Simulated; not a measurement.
Calculated quadrupolar parameters for Ce₂Y₂O₇

The cell is a Materials Project structure (computed, not necessarily an observed phase), atoms as given.

```cif
data_Ce2Y2O7
_symmetry_space_group_name_H-M 'Pmma'
_symmetry_Int_Tables_number 51
_cell_length_a 7.7979
_cell_length_b 3.7597
_cell_length_c 10.9062
_cell_angle_alpha 90.000
_cell_angle_beta 90.000
_cell_angle_gamma 90.000
loop_
_atom_site_label
_atom_site_type_symbol
_atom_site_symmetry_multiplicity
_atom_site_Wyckoff_symbol
_atom_site_fract_x
_atom_site_fract_y
_atom_site_fract_z
Ce1 Ce 2 e 0.2500 0.0000 0.7455
Ce3 Ce 2 b 0.0000 0.5000 0.0000
Y5 Y 2 d 0.5000 0.5000 0.5000
Y6 Y 2 e 0.7500 0.0000 0.7692
O9 O 4 i 0.4562 0.0000 0.3745
O10 O 2 f 0.7500 0.5000 0.1347
O11 O 2 f 0.2500 0.5000 0.1265
O12 O 4 i 0.5113 0.0000 0.1224
O17 O 2 f 0.2500 0.5000 0.6081
```

One atom of each set is listed.

Method: Kohn–Sham DFT, r2SCAN, plane waves and PAW, scalar-relativistic, 500 eV cutoff, Γ-centred 3×6×3 k-points, Fermi–Dirac smearing 0.02 eV.

V_zz is the principal component of the electric field gradient with the largest magnitude, η = (V_xx − V_yy)/V_zz and C_Q = eQV_zz/h.

¹⁷O: I = 5/2, Q = -25.58 mb. Quadrupole moments are those of Pyykkö's year-2017 table.

Question: Which values are expected at the nuclei?

Answer: 

| site | atoms | first shell | V_zz (10²¹ V/m²) | η | C_Q (MHz) |
| --- | --- | --- | --- | --- | --- |
| Ce1 | 2 | 8 O at 2.29–2.64 Å | 9.54 | 0.49 | – |
| Ce3 | 2 | 8 O at 2.31–2.44 Å | 10.54 | 0.64 | – |
| Y5 | 2 | 6 O at 2.28–2.35 Å | 14.50 | 0.01 | – |
| Y6 | 2 | 6 O at 2.20–2.36 Å | 7.93 | 0.61 | – |
| O9 | 4 | 3 Y at 2.25–2.35 Å, 1 Ce at 2.64 Å | -3.38 | 0.25 | 2.09 |
| O10 | 2 | 4 Ce at 2.29–2.44 Å | 0.47 | 0.29 | -0.289 |
| O11 | 2 | 2 Y at 2.20 Å, 2 Ce at 2.39 Å | 1.57 | 0.69 | -0.971 |
| O12 | 4 | 3 Ce at 2.31–2.35 Å, 1 Y at 2.36 Å | -0.74 | 0.54 | 0.457 |
| O17 | 2 | 2 Y at 2.28 Å, 2 Ce at 2.40 Å | -1.96 | 0.63 | 1.21 |

Ce, Y have no stable isotope with a ground-state quadrupole moment in the table, so no C_Q is given.

Without spin–orbit coupling the gradients at and beside Ce can be off by some per cent, at some sites by more.

Timing: the run behind this (22 atoms in its input) took 4 min (wall time) on one thread of Intel Xeon Platinum 8259CL (Skylake/Cascade Lake). Launch command: `dft run input.yaml --threads 1 --pin off --max-ram 2560MiB --backend cpu --events-out ev --progress --plain --runs-dir out`. The host was shared with other jobs. The program was a development build.
